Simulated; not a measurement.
TiO2:
```cif
data_O8Ti4
_chemical_formula_sum 'Ti4 O8'
_space_group_name_H-M_alt 'P 1'
_space_group_IT_number 1
_cell_length_a 4.78107
_cell_length_b 4.86155
_cell_length_c 5.00264
_cell_angle_alpha 90.000
_cell_angle_beta 100.070
_cell_angle_gamma 90.000
loop_
_space_group_symop_operation_xyz
  'x, y, z'
loop_
_atom_site_label
_atom_site_type_symbol
_atom_site_fract_x
_atom_site_fract_y
_atom_site_fract_z
_atom_site_occupancy
Ti1 Ti 0.27862 0.44497 0.71365 1
Ti2 Ti 0.72138 0.55503 0.28635 1
Ti3 Ti 0.72138 0.94497 0.78635 1
Ti4 Ti 0.27862 0.05503 0.21365 1
O1 O 0.44384 0.74141 0.96931 1
O2 O 0.55616 0.25859 0.03069 1
O3 O 0.55616 0.24141 0.53069 1
O4 O 0.44384 0.75859 0.46931 1
O5 O 0.06517 0.32783 0.34676 1
O6 O 0.93483 0.67217 0.65324 1
O7 O 0.93483 0.82783 0.15324 1
O8 O 0.06517 0.17217 0.84676 1
```

Relaxed with PBEsol.

Q: Decompose the optical modes at the zone centre into irreducible representations, and say which are infrared and Raman allowed.

A: Point group 2/m: Γ_opt = 9Ag + 8Au + 9Bg + 7Bu. Infrared: Au, Bu. Raman: Ag, Bg.

Q: Assign frequencies (DFPT, plane-wave PAW PBEsol; without the LO–TO term).

A: Ag 137, Bg 184, Ag 221, Au 226, Bu 230, Ag 238, Au 283, Bu 297, Ag 306, Bg 308, Au 309, Bu 334, Ag 339, Bg 359, Au 383, Bg 393, Bu 402, Au 418, Bg 442, Ag 467, Ag 493, Bu 494, Au 503, Bg 512, Bu 517, Bg 569, Ag 571, Au 588, Bg 628, Au 649, Ag 663, Bu 729, Bg 780 cm⁻¹.

Subscripts of B labels follow the axes of the standard setting.

Space group P2_1/c. The first step of the workflow began from a Materials Project structure, measured or hypothetical; the Crystallography Open Database files this formula in space group No. 14, but the cells were not matched. It is not the phase usual at ambient conditions (space group No. 61, 136, 141). The cell was relaxed with PBEsol under the symmetry of its start; whether a distortion lowers the energy is not shown. No spin polarisation was allowed.

Potentials: the earlier of the program's two PAW sets. The files were generated under PBE; for other functionals the program regenerates the frozen cores, and for LDA and PBEsol the local potential too.
